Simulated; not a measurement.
SnSe in space group Pnma (No. 62; Sn on 4c, Se on 4c) at seven volumes, LDA in a plane-wave PAW code, shape and atoms relaxed at each. One row is withheld.

```
V (Å³/atom)  P (GPa)
-----------  -------
22.891          5.07
23.646             ?
24.400          1.36
25.155          0.00
25.910         -1.09
26.664         -1.93
27.419         -2.55
```

**Question.** Fit the shown pressures and predict the withheld one.

**Answer.** P = (3/2)B₀(x^(7/2) − x^(5/2))[1 + (3/4)(B′ − 4)(x − 1)] with x = (V₀/V)^(2/3). Least squares on the six rows gives V₀ = 25.154 Å³/atom, B₀ = 39.7 GPa, B′ = 6.55. At V = 23.646, x = 1.0421 and P = 3.00 GPa. The run itself gave 3.04 GPa.

Symmetry was held in the LDA relaxation; of distortions, only those at the zone centre were tested. A crystal of weakly bound layers computed without a dispersion correction: the cell and the soft elastic constants depend strongly on that. Spin–orbit coupling is left out wherever it is not named.

Potentials: the earlier of the program's two PAW sets. The files were generated under PBE; for other functionals the program regenerates the frozen cores, and for LDA and PBEsol the local potential too.
